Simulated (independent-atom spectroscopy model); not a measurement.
Calculated thin-foil intensities (RBEB ionisation, xraylib yields and rates) for an ideal detector. Only a fixed set of main lines is modelled (Kα, Kβ; from Sc Lℓ, Lη, Lα, Lβ1-4,6,15, Lγ1-3; from Gd Mα and Mβ, which are rough), and Siegbahn partners within 80 eV are merged at their weighted mean. Lines under 0.5 % are left out. Conditions: 60 keV beam, spectrum up to 10 keV.

Question: Every element of the compound shows at least one peak. Which elements are present, and in what ratio?

| energy (keV) | relative intensity |
| --- | --- |
| 1.037 | 4.9 |
| 1.068 | 1.9 |
| 1.188 | 100.0 |
| 1.219 | 42.2 |
| 1.291 | 5.4 |
| 2.634 | 3.4 |
| 2.806 | 1.0 |
| 2.984 | 92.1 |
| 3.151 | 34.8 |
| 3.223 | 8.5 |
| 3.256 | 0.65 |
| 3.348 | 8.4 |
| 3.520 | 3.3 |
| 3.747 | 1.5 |
| 4.453 | 3.1 |
| 4.929 | 0.92 |
| 5.031 | 77.3 |
| 5.489 | 33.5 |
| 5.497 | 5.0 |
| 5.593 | 7.6 |
| 5.660 | 0.70 |
| 5.851 | 12.6 |
| 6.327 | 5.6 |
| 6.610 | 3.0 |
| 9.876 | 59.0 |

In this model the signal per atom, relative to the largest, is 1.00 for the peak at 1.188, 0.921 for the peak at 2.984, 0.773 for the peak at 5.031.

Answer: PrAgGe. Assignments: 1.037 Ge Lℓ, 1.068 Ge Lη, 1.188 Ge Lα1,2, 1.219 Ge Lβ1, 1.291 Ge Lβ3,4, 2.634 Ag Lℓ, 2.806 Ag Lη, 2.984 Ag Lα1,2, 3.151 Ag Lβ1, 3.223 Ag Lβ3,4, 3.256 Ag Lβ6, 3.348 Ag Lβ2,15, 3.520 Ag Lγ1, 3.747 Ag Lγ2,3, 4.453 Pr Lℓ, 4.929 Pr Lη, 5.031 Pr Lα1,2, 5.489 Pr Lβ1, 5.497 Pr Lβ4, 5.593 Pr Lβ3, 5.660 Pr Lβ6, 5.851 Pr Lβ2,15, 6.327 Pr Lγ1, 6.610 Pr Lγ2,3, 9.876 Ge Kα1,2. Intensity over signal per atom gives Ge 100.0/1.00 ≈ 100, Ag 92.1/0.921 ≈ 100, Pr 77.3/0.773 ≈ 100, in the ratio 1 : 1 : 1.
